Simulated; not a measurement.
Li:
```
Li
1.0
    3.05330     0.00000     0.00000
   -1.52665     2.64423     0.00000
    0.00000     0.00000    10.01508
Li
4
Cartesian
  0.00000   0.00000   0.00000
  0.00000   0.00000   5.00754
  0.00000   1.76282   2.50377
  1.52665   0.88141   7.51131
```

Relaxed with PBE. Special points in fractions of this cell's reciprocal vectors: Γ (0.000, 0.000, 0.000); M (0.500, 0.000, 0.000); K (0.333, 0.333, 0.000); A (0.000, 0.000, 0.500); L (0.500, 0.000, 0.500); H (0.333, 0.333, 0.500).

List the band energies nearest the Fermi level at these points for PBE in a plane-wave PAW code.

In eV from the Fermi level; about four levels below and three above (degenerate sets whole), none deeper than 8.9 eV; points with the same levels are listed once.

```json
[
 {"k": "Γ", "below": "-3.58 -2.47 -2.47 -0.04", "above": "2.88 7.92 7.92"},
 {"k": "M", "below": "-0.05", "above": "0.50 0.69 1.27"},
 {"k": "K", "below": "–", "above": "1.58 1.58 2.17"},
 {"k": "A", "below": "-3.30 -3.30 -1.14 -1.14", "above": "4.64 4.64 11.75 11.75"},
 {"k": "L", "below": "–", "above": "0.13 0.13 1.05 1.05"},
 {"k": "H", "below": "–", "above": "1.56 1.56 2.21 2.21"}
]
```

Space group P6_3/mmc (dhcp (α-La type)). The cell is a constructed one: a structure type filled with these elements; the Crystallography Open Database files this formula in space group No. 194, but the cells were not matched. It is not the phase usual at ambient conditions (space group No. 229). Symmetry was held in the PBE relaxation; of distortions, only those at the zone centre were tested.

Potentials: the later of the program's two PAW sets.
